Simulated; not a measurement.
A relaxed cell of KBr: Fm-3m (No. 225), cF8, rock salt type; a = b = c = 6.610 Å, α = β = γ = 90.00°; K 4b (0.500, 0.500, 0.500); Br 4a (0.000, 0.000, 0.000). All values below come from r2SCAN (plane waves to 500 eV, PAW, scalar-relativistic). Element references, the lowest calculated here: K (C2/m, a slightly distorted cell of the ambient bcc form), Br (Cmce).

Task: Give the formation energy of this Fm-3m form of KBr from the elements at the level r2SCAN.

Result: -1.99 eV/atom.

Rock salt is the ambient form of KBr.

Static energies, no anion corrections, no zero-point energy. Values are rounded to 0.01 eV/atom. The compounds carry no spin polarisation.
